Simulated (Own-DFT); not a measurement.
# Which arrangement is lower? C16Si16, 32 atoms

No measurement is shown. These are fixed-geometry runs of a retired plane-wave code named Own-DFT, which no person has reviewed; spin and spin-orbit coupling are neglected.

Common settings: PBE; PseudoDojo norm-conserving scalar-relativistic files; cutoff 42 hartree; 5 x 5 x 3 k mesh centred on Gamma; Fermi-Dirac smearing of 0.1 eV.

Keep in mind: forces on such cells passed a denser k mesh, each cell not checked; stress not checked against mesh or cutoff.

All cells hold the same atoms in the same cell, with vectors in Å (6.165, 0.000, 0.000); (-3.083, 5.339, 0.000); (0.000, 0.000, 10.068). u is the rms random offset of the atoms per axis. E is the free energy of the cell above the lowest run. The arrangements:

- A: 2H SiC
- B: 4H SiC

| arrangement | u (Å) | E (eV) | P (GPa) |
|---|---|---|---|
| A | 0.0265 | 0.000 | 3.74 |
| A | 0.0294 | 0.265 | 3.93 |
| A | 0.0306 | 0.129 | 3.66 |
| A | 0.0597 | 3.241 | 5.54 |
| A | 0.0630 | 4.297 | 6.77 |
| A | 0.0639 | 4.993 | 7.48 |
| B | 0.0285 | 0.248 | 3.75 |
| B | 0.0314 | 0.260 | 3.72 |
| B | 0.0339 | 0.371 | 3.79 |
| B | 0.0526 | 2.265 | 5.54 |
| B | 0.0570 | 3.107 | 6.11 |
| B | 0.0627 | 3.442 | 6.70 |

Question: once the cost of the random moves is taken out, how do the arrangements rank?

## Working it out

Fit E = a + b u², with one b for all and one a for each arrangement, and with residuals divided by u², since the noise grows with the moves. Then b = 1213 eV/Å², the scatter at u = 0.04 Å is 0.21 eV, and against A:

- B: -0.02 ± 0.09 eV (not told apart from A)

The cells share one lattice and weren't relaxed, which can shift such small differences either way.
